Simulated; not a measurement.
The relaxed structure here is a generated cell of Ba: the first start was made by placing the elements on the sites of a structure type, and the end was not matched to a known phase here, so it may be hypothetical. Known forms of Ba include space group No. 229.

The end point of a relaxation of Ba. Method: r2SCAN (plane waves to 500 eV, PAW, scalar-relativistic).

```
CELL_PARAMETERS angstrom
      7.31679     0.00000     0.00000
     -3.65839     6.33652     0.00000
      0.00000     0.00000     4.28901
ATOMIC_POSITIONS crystal
  Ba 0.00000 0.00000 0.00000
  Ba 0.33333 0.66667 0.50000
  Ba 0.66667 0.33333 0.50000
```

Question: Determine the symmetry and give the standard cell with its independent sites.

Answer: Space group P6/mmm (No. 191); a = b = 7.3168 Å, c = 4.2890 Å, α = β = 90.00°, γ = 120.00°

| atom | site | symmetry | x | y | z |
|---|---|---|---|---|---|
| Ba | 1a | 6/mmm | 0.0000 | 0.0000 | 0.0000 |
| Ba | 2d | -6m2 | 0.3333 | 0.6667 | 0.5000 |

Question: Give the shortest Ba–Ba distance.

Answer: 4.22 Å.

```json
{
  "volume_per_atom": "66.28 Å³",
  "density": "3.44 g/cm³",
  "band_gap": "no gap (metallic)",
  "Density of states at the Fermi level": "about 1.6 states/eV/atom (0.05 eV Fermi–Dirac broadening, 8×8×11 k-mesh)"
}
```

No spin polarisation in the result.

The run could not lower the symmetry of its start; a shaken copy of this end point relaxes with r2SCAN to Im-3m (No. 229), 0.06 eV/atom lower.
